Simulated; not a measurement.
An input (plane waves, PAW) for RaBr2 (fluorite structure) that has something wrong with it:

```yaml
crystal:
  lattice:
    - [0.0, 3.8871817516, 3.8871817516]
    - [3.8871817516, 0.0, 3.8871817516]
    - [3.8871817516, 3.8871817516, 0.0]
  atoms:
    - { symbol: Ra, position: [0.0, 0.0, 0.0] }
    - { symbol: Br, position: [0.25, 0.25, 0.25] }
    - { symbol: Br, position: [0.75, 0.75, 0.75] }
basis:
  ecutwfc: 600
  ecutrho_ratio: 5
kpoints:
  mp_grid: { grid: [6, 6, 6] }
hamiltonian:
  xc: pbesol
scf:
  occupations: { method: gaussian, width: 0.05 }
  max_iter: 75
output:
  forces: true
  stress: true
total_charge: -4
```

Launched as:
```sh
dft run input.yaml --threads 4 --pin off --max-ram 4096MiB --backend cpu --events-out ev --progress --plain --runs-dir out
```

What the program printed:

```
SCF iter   1: F=—  HF=-20652.315804 eV  |F-HF|=—  |Δ(HF+E_count)|=         —  Δρ=1.80e-1  dr2=5.13e1
SCF iter   2: F=—  HF=-20634.906779 eV  |F-HF|=—  |Δ(HF+E_count)|=    1.74e1  Δρ=1.34e-1  dr2=1.60e1
SCF iter   3: F=—  HF=-20629.590224 eV  |F-HF|=—  |Δ(HF+E_count)|=    5.32e0  Δρ=2.26e-2  dr2=1.81e0
SCF iter   4: F=—  HF=-20629.530546 eV  |F-HF|=—  |Δ(HF+E_count)|=   5.97e-2  Δρ=9.78e-3  dr2=2.36e-1
SCF iter   5: F=—  HF=-20629.520744 eV  |F-HF|=—  |Δ(HF+E_count)|=   9.80e-3  Δρ=4.39e-3  dr2=3.76e-2
SCF iter   6: F=—  HF=-20629.516942 eV  |F-HF|=—  |Δ(HF+E_count)|=   3.80e-3  Δρ=2.14e-3  dr2=5.48e-3
SCF iter   7: F=—  HF=-20629.515652 eV  |F-HF|=—  |Δ(HF+E_count)|=   1.29e-3  Δρ=5.14e-4  dr2=4.68e-4
SCF iter   8: F=—  HF=-20629.515654 eV  |F-HF|=—  |Δ(HF+E_count)|=   1.81e-6  Δρ=1.60e-4  dr2=8.81e-5
SCF iter   9: F=—  HF=-20629.515682 eV  |F-HF|=—  |Δ(HF+E_count)|=   2.82e-5  Δρ=2.89e-5  dr2=2.12e-6
SCF iter  10: F=-20629.515681 eV  HF=-20629.515681 eV  |F-HF|=3.07e-8  |Δ(HF+E_count)|=   5.71e-7  Δρ=5.13e-6  dr2=4.55e-8
```

```
SCF 1 converged in 10 iterations: F = -20629.515681 eV  dr2 = 4.55e-8
SCF converged after 10 iterations
Free energy (F): -20629.515681 eV
E sigma→0 (E₀):  -20629.510493 eV
Entropy (-TS):   -0.010377 eV (-3.459 meV/atom)
Fermi energy:    9.101807 eV
--- Forces (eV/Å), atoms counted from 1 ---
  atom   1  Ra     0.00000000     0.00000000     0.00000000
  atom   2  Br     0.00000000     0.00000000     0.00000000
  atom   3  Br     0.00000000     0.00000000     0.00000000
--- Stress (GPa, compression-positive) ---
       -5.229839       0.000000       0.000000
        0.000000      -5.229839       0.000000
        0.000000       0.000000      -5.229839
  P = ⅓ Tr σ = -5.2298 GPa (-52.298 kbar)
```

Question: What is wrong with it?

Answer: A charge that the system can't hold. Against the sound input: total_charge: -4 (the cap on iterations is only a precaution).

The run converged all the same; its pressure of -5 GPa shows the fault against the sound run's. The net charge is balanced by a uniform background. Run time: 1.6 s on 4 threads of Arm Neoverse V2, on a shared host, peak memory 0.68 GiB. The run before the change (PBEsol, 600 eV, 6×6×6 mesh) gave:

```tsv
run	P (GPa)	gap on the mesh (eV)	cell moment (μB)	largest force component (eV/Å)
sound	0.0	4.28	–	0.000
spoiled	-5.2	metal	–	0.000
```

The structure was built from a prototype; whether the compound forms in it isn't claimed.

Of that run: Kohn–Sham gaps of semilocal functionals lie under measured ones, often by a third or more.
